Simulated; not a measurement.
Input:

SnTe:
```cif
data_Sn4Te4
_chemical_formula_sum 'Te4 Sn4'
_space_group_name_H-M_alt 'Fm-3m'
_space_group_IT_number 225
_space_group_name_Hall '-F 4 2 3'
_cell_length_a 6.40944
_cell_length_b 6.40944
_cell_length_c 6.40944
_cell_angle_alpha 90.000
_cell_angle_beta 90.000
_cell_angle_gamma 90.000
loop_
_atom_site_label
_atom_site_type_symbol
_atom_site_symmetry_multiplicity
_atom_site_Wyckoff_symbol
_atom_site_fract_x
_atom_site_fract_y
_atom_site_fract_z
_atom_site_occupancy
Te1 Te 4 b 0.50000 0.50000 0.50000 1
Sn1 Sn 4 a 0.00000 0.00000 0.00000 1
```
(The calculation used a cell of 2 atoms; values per cell refer to that cell.)

This is the PBE-relaxed structure.

All from the unnamed program at the PBE level (PAW), unless another level is named. Give the Bader charges.

Te -0.66, Sn +0.66 e.

The PBE relaxation kept the symmetry of its start. At this level the phase is dynamically unstable (imaginary phonons). Spin–orbit coupling is left out wherever it is not named.

Potentials: the later of the program's two PAW sets.
